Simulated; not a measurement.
Formation energies at 0 K from PBE in a plane-wave PAW code, against the elements in the same set-up, with no fitted corrections:

| phase | ΔH_f (eV/atom) |
|---|---|
| CdPt3, Cmmm (Cd on 2a, Pt on 2b, Pt on 4f) | -0.195 |
| CdPt, L1₀ or tetragonal B2 | -0.324 |
| Cd3Pt, I4/mmm (Cd on 4d, Cd on 2b, Pt on 2a) | -0.199 |

### Question
Is Cd3Pt, I4/mmm (Cd on 4d, Cd on 2b, Pt on 2a) stable against these phases and the elements?

### Answer
The lowest competing mixture is 0.50 CdPt + 0.50 Cd (fractions of atoms) at -0.162 eV/atom, so it lies 37 meV/atom below it and is stable within this set. The full set behind this holds at least three quarters of the ordered compounds of these elements in the selection from the Crystallography Open Database that was checked; others could change the result.

Standing as an ambient phase not checked: Cd3Pt, I4/mmm (Cd on 4d, Cd on 2b, Pt on 2a); CdPt3, Cmmm (Cd on 2a, Pt on 2b, Pt on 4f); CdPt, L1₀ or tetragonal B2. All cells were relaxed under the symmetry of their starts (and spin orders); stability against distortions was not tested throughout. Rows with no word on spin ran without spin polarisation. Spin–orbit coupling is left out wherever it is not named.

Potentials: the later of the program's two PAW sets.

Formation energies count from the lowest solids of the elements computed at the same level, not from gases.
